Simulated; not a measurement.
CsCaH$_{3}$:
```cif
data_H3CaCs
_chemical_formula_sum 'Cs1 Ca1 H3'
_space_group_name_H-M_alt 'P 1'
_space_group_IT_number 1
_cell_length_a 4.46808
_cell_length_b 4.46808
_cell_length_c 4.46808
_cell_angle_alpha 90.000
_cell_angle_beta 90.000
_cell_angle_gamma 90.000
loop_
_space_group_symop_operation_xyz
  'x, y, z'
loop_
_atom_site_label
_atom_site_type_symbol
_atom_site_fract_x
_atom_site_fract_y
_atom_site_fract_z
_atom_site_occupancy
Cs1 Cs 0.00000 0.00000 0.00000 1
Ca1 Ca 0.50000 0.50000 0.50000 1
H1 H 0.50000 0.00000 0.50000 1
H2 H 0.00000 0.50000 0.50000 1
H3 H 0.50000 0.50000 0.00000 1
```

Relaxed with LDA.

### Question
Decompose the optical modes at the zone centre into irreducible representations, and say which are infrared and Raman allowed.

### Answer
Point group m-3m: Γ_opt = 3T1u + T2u. Infrared: T1u. Raman: none.

### Question
Assign frequencies (DFPT, LDA (plane waves, PAW); without the LO–TO term).

### Answer
T1u 117, T2u 434, T1u 463, T1u 1111 cm⁻¹.

Space group Pm-3m (cubic perovskite). The first step of the workflow began from a Materials Project structure, measured or hypothetical; the Crystallography Open Database copy checked does not list it. Its standing as an ambient phase is unchecked. Symmetry was held in the LDA relaxation; phonons on a q-mesh show no instability. Scalar-relativistic: spin–orbit coupling is off unless named, which matters more the heavier the elements.

Potentials: the later of the program's two PAW sets.
